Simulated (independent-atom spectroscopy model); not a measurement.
Neutron scattering length density of ScAl₃

Material: ScAl₃, density 3.06 g/cm³ (from a DFT-relaxed cell). Computed from tabulated neutron scattering lengths and cross sections; absorption goes as the wavelength, and magnetic scattering is left out.

Wavelength 2.5 Å.

| Property | Result |
| --- | --- |
| Scattering length density | 3.29 × 10⁻⁶ Å⁻² |
| Critical q | 0.0129 Å⁻¹ |
| Absorption coefficient | 0.574 cm⁻¹ |
| Incoherent coefficient | 0.0662 cm⁻¹ |
| N × coherent cross section (no crystal structure) | 0.344 cm⁻¹ |
| 1/e length, absorption and incoherent | 15.6 mm |
| X-ray scattering length density at Cu Kα (rₑNΣf₁, Henke) | 25.2 × 10⁻⁶ Å⁻² |
